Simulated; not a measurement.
TiTe$_{2}$ in space group P4_2/mnm (No. 136; Ti on 2a, Te on 4f) at seven volumes, plane-wave PAW PBEsol, shape and atoms relaxed at each. One row is withheld.

| V (Å³/atom) | P (GPa) |
|---|---|
| 24.711 | 6.89 |
| 25.526 | ? |
| 26.340 | 1.85 |
| 27.155 | 0.00 |
| 27.970 | -1.61 |
| 28.784 | -2.93 |
| 29.599 | -4.08 |

Problem. Fit the shown pressures and predict the withheld one.

Solution. Third-order Birch–Murnaghan: P = (3/2)B₀(x^(7/2) − x^(5/2))[1 + (3/4)(B′ − 4)(x − 1)] with x = (V₀/V)^(2/3). Least squares on the six rows gives V₀ = 27.145 Å³/atom, B₀ = 58.08 GPa, B′ = 4.93. At V = 25.526, x = 1.0418 and P = 4.16 GPa. The run itself gave 4.16 GPa.

The cell is a constructed one: a structure type filled with these elements; neither database checked (COD, Materials Project) lists it. COD files the formula under space group No. 164. Its standing as an ambient phase is unchecked. The PBEsol relaxation kept the symmetry of its start; its stability against distortions is not shown here. The run is not spin-polarised. Spin–orbit coupling is left out wherever it is not named.

Potentials: the earlier of the program's two PAW sets. The files were generated under PBE; for other functionals the program regenerates the frozen cores, and for LDA and PBEsol the local potential too.
